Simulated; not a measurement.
# Relaxing BiC

Theory: DFT PBE, scalar-relativistic, plane waves, PAW. (420 eV cutoff, 15×15×12 k-mesh, Gaussian smearing of 0.10 eV, no spin polarisation)

What was changed in BiPb: Pb → C on all its sites, cell and atoms relaxed.

Spin–orbit coupling is left out, which can shift energies with elements as heavy as these.

Input:

```yaml
crystal:
  lattice:
    - [3.5240411529, 0.0, 0.0]
    - [-1.7620205764, 3.0519091624, 0.0]
    - [0.0, 0.0, 3.3389373118]
  atoms:
    - { symbol: Bi, position: [0.0, 0.0, 0.5] }
    - { symbol: C, position: [0.6666666667, 0.3333333333, 0.0] }
basis:
  ecutwfc: 420
kpoints:
  mp_grid: { grid: [15, 15, 12] }
hamiltonian:
  xc: pbe
scf:
  occupations: { method: gaussian, width: 0.1 }
output:
  forces: true
  stress: true
  eigenvalues: true
relax:
  adjacent_minimum: "off"
  f_tol: 0.01
  max_steps: 60
  cell: { stress_tol: 0.1 }
```

F is the free energy. Steps run on the plane waves of an earlier cell, but the last one, and at times one on the way, on a freshly chosen basis, so a repeated geometry can differ a little in energy.

At step 2 the energy rises: a step can overshoot before the optimiser corrects it.

Steps:

```
step F − F(1) (eV) largest force component (eV/Å) V (Å³/atom) P (GPa)
   1         0.0000                           0.000       17.955    -1.73
   2         0.0085                           0.000       17.452     2.46
   3        -0.0162                           0.000       17.755    -0.35
   4        -0.0165                           0.000       17.706    -0.01
   5        -0.0162                           0.000       17.706    -0.02
```

Relaxed structure:

```yaml
crystal:
  lattice:
    - [3.54040, 0.00000, 0.00000]
    - [-1.77020, 3.06607, 0.00000]
    - [0.00000, 0.00000, 3.26228]
  atoms:
    - { symbol: Bi, position: [0.00000, 0.00000, 0.50000] }
    - { symbol: C, position: [0.66667, 0.33333, 0.00000] }
```

The structure is hexagonal, space group P-6m2 (No. 187). Conventional cell: a = 3.540 Å, b = 3.540 Å, c = 3.262 Å, α = 90.00°, β = 90.00°, γ = 120.00°. Around Bi (site symmetry -6m2) lie 6 C at 2.62 Å. C (site symmetry -6m2) has 6 Bi at 2.62 Å as nearest neighbours.

The run converged. The run took roughly 50 core-seconds.